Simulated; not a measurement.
Sb2Pt in space group Pa-3 (No. 205; Sb on 8c, Pt on 4a) at seven volumes, PBE in a plane-wave PAW code, atoms relaxed in a fixed cubic cell at each. One row is withheld.

```tsv
V (Å³/atom)	P (GPa)
21.341	12.55
22.044	7.59
22.748	3.46
23.451	0.00
24.155	-2.87
24.858	?
25.562	-7.20
```

Q: Fit the shown pressures and predict the withheld one.

A: Third-order Birch–Murnaghan: P = (3/2)B₀(x^(7/2) − x^(5/2))[1 + (3/4)(B′ − 4)(x − 1)] with x = (V₀/V)^(2/3). Least squares on the six rows gives V₀ = 23.453 Å³/atom, B₀ = 104.4 GPa, B′ = 5.14. At V = 24.858, x = 0.9620 and P = -5.23 GPa. The run itself gave -5.25 GPa.

Symmetry was held in the PBE relaxation. No spin polarisation was allowed. Spin–orbit coupling is left out wherever it is not named.

Potentials: the later of the program's two PAW sets.
